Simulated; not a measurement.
Notes on SnPt

```xyz
8
Lattice="5.1071 0.0000 0.0000 0.0000 4.1640 0.0000 0.0000 0.0000 7.7424" Properties=species:S:1:pos:R:3 pbc="T T T"
Sn    1.2768    2.0820    1.4038
Sn    3.8303    2.0820    6.3385
Pt    1.2768    0.0000    3.2392
Pt    3.8303    0.0000    4.5031
Sn    1.2768    0.0000    5.8785
Sn    3.8303    0.0000    1.8638
Pt    0.0000    2.0820    3.8712
Pt    2.5535    2.0820    3.8712
```

The numbers come from plane-wave PAW DFT: r2SCAN, no spin polarisation, 500 eV, 7×8×5 Γ-centred k points, fermi-dirac occupations (width 0.039 eV). Nothing was relaxed.

Formation energy: 0.17 eV an atom against the elements' usual phases (free molecules for gases, crystals otherwise, with no correction for O₂ or N₂), so at this geometry it isn't bound against them. Relaxing would lower it.
Charges: Bader charges in e: Sn +0.48 to +0.61, Pt -0.64 to -0.45. In the mean Sn gives up most and Pt takes most.
Stress: The pressure is 22.6 GPa (compression positive), so with the atoms held at these fractions the cell would first expand; the forces are large, so a full relaxation may end otherwise. The principal stresses 10.8, 25.1, 31.9 GPa differ, so its shape would change too.
Electronic structure: It is a metal, with about 4.3 states/eV a cell as the mean within 0.25 eV of the Fermi level, mostly Sn p (48 %) and Pt d (35 %).

Origin: a known structure type with other elements, at an estimated volume, so it need not be a known compound. Caveats: atoms or cell far from equilibrium.

Time and hardware: the run behind this (8 atoms in its input) took 4.3 min (wall time) on one thread (processor not recorded). The program was a development build.
